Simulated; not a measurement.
LaTe2:
```
LaTe2
1.0
    4.56862     0.00000     0.00000
    0.00000     4.56862     0.00000
    0.00000     0.00000     9.27285
Te La
4 2
Direct
  0.00000   0.00000   0.00000
  0.50000   0.50000   0.00000
  0.50000   0.00000   0.63364
  0.00000   0.50000   0.36636
  0.50000   0.00000   0.27334
  0.00000   0.50000   0.72666
```

Relaxed with the unnamed program at the PBE level (PAW). Indices refer to the conventional cell of P4/nmm, a = 4.569 Å, b = 4.569 Å, c = 9.273 Å, α = 90.00°, β = 90.00°, γ = 90.00°.

### Question
Simulate the powder diffraction pattern (Mo Kα, λ = 0.71073 Å; lines above 1 %) up to 2θ = 45°.

### Answer
Simulated powder pattern, Mo Kα, λ = 0.71073 Å (kinematic, ideal powder, no thermal factors, no anomalous dispersion; the 30 strongest lines at most, above 1 %, up to 2θ = 45°):

| 2θ (°) | d (Å) | I/Imax (%) | hkl |
|---|---|---|---|
| 9.95 | 4.098 | 6.5 | (101) |
| 12.54 | 3.254 | 16 | (102) |
| 12.63 | 3.231 | 20 | (110) |
| 13.20 | 3.091 | 40 | (003) |
| 13.38 | 3.051 | 100 | (111) |
| 15.41 | 2.651 | 96 | (112) |
| 15.96 | 2.560 | 47 | (103) |
| 17.90 | 2.284 | 67 | (200) |
| 21.75 | 1.883 | 9.4 | (114) |
| 21.91 | 1.870 | 7.4 | (212) |
| 22.31 | 1.837 | 40 | (203) |
| 23.87 | 1.718 | 18 | (105) |
| 24.07 | 1.704 | 30 | (213) |
| 25.42 | 1.615 | 25 | (220) |
| 25.53 | 1.608 | 7.9 | (115) |
| 28.10 | 1.464 | 12 | (106) |
| 28.75 | 1.432 | 19 | (223) |
| 28.83 | 1.428 | 24 | (311) |
| 29.86 | 1.379 | 30 | (312) |
| 30.00 | 1.373 | 18 | (215) |
| 30.16 | 1.366 | 7.7 | (303) |
| 33.51 | 1.233 | 14 | (216) |
| 35.29 | 1.172 | 9.4 | (323) |
| 36.26 | 1.142 | 8.3 | (400) |
| 38.74 | 1.071 | 7.2 | (403) |
| 39.71 | 1.046 | 7.2 | (325) |
| 40.22 | 1.034 | 6.6 | (208) |
| 40.71 | 1.022 | 11 | (420) |
| 42.53 | 0.980 | 6.5 | (326) |
| 42.98 | 0.970 | 10 | (423) |

The workflow started from an entry of the Crystallography Open Database (COD), which files this formula under 2 space groups. Its standing as an ambient phase is unchecked. The PBE relaxation kept the symmetry of its start; its stability against distortions is not shown here. Scalar-relativistic: spin–orbit coupling is off unless named, which matters more the heavier the elements.

Potentials: the later of the program's two PAW sets.
